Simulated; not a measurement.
The end point of a relaxation of Mg. Computed with r2SCAN (plane waves to 500 eV, PAW, scalar-relativistic).

```
CELL_PARAMETERS angstrom
      3.17455     0.00000     0.00000
     -1.58727     2.74924     0.00000
      0.00000     0.00000     5.18511
ATOMIC_POSITIONS crystal
  Mg 0.66667 0.33333 0.25000
  Mg 0.33333 0.66667 0.75000
```

Task: Determine the symmetry and give the standard cell with its independent sites.

Result: Space group P6₃/mmc (No. 194); a = 3.175 Å, b = 3.175 Å, c = 5.185 Å, α = 90.00°, β = 90.00°, γ = 120.00°

| atom | site | symmetry | x | y | z |
|---|---|---|---|---|---|
| Mg | 2d | -6m2 | 0.6667 | 0.3333 | 0.2500 |

This is the hcp (Mg type).

Task: Give the shortest distances between elements (the closest pairs, up to four, under 3.6 Å).

Result: Mg–Mg 3.17 Å.

```json
{
  "volume_per_atom": "22.63 Å³",
  "band_gap": "no gap (metallic)"
}
```

No spin polarisation in the result.

The start had only P-1 symmetry, so its symmetry did not impose the hcp structure.

It was reached from a disturbed copy of a Im-3m (No. 229) cell (bcc (W type)), against which it lies -0.03 eV/atom.
